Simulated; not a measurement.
Consider the following.

SiO$_{2}$:
```xyz
9
Lattice="5.0594 0.0000 0.0000 -2.5297 4.3816 0.0000 0.0000 0.0000 5.5408" Properties=species:S:1:pos:R:3 pbc="T T T"
Si    -1.2648     2.1908     1.8469
Si     2.5297     0.0000     0.0000
Si     1.2648     2.1908     3.6939
O      0.9493     3.4691     4.6173
O      2.5297     2.5566     2.7704
O     -0.9493     3.4691     0.9235
O      1.5804     0.9125     4.6173
O      0.0000     1.8249     2.7704
O      3.4790     0.9125     0.9235
```

This is the r²SCAN-relaxed structure.

Problem. All from r²SCAN (plane waves, PAW), unless another level is named. Give the Bader charges.

Solution. Si +3.37, O -1.69 e.

Space group P6_422. This is a known high-temperature phase of the composition, computed here at zero pressure and temperature. The cell was relaxed with r²SCAN under the symmetry of its start; its stability against distortions is not shown here.

Potentials: the later of the program's two PAW sets.
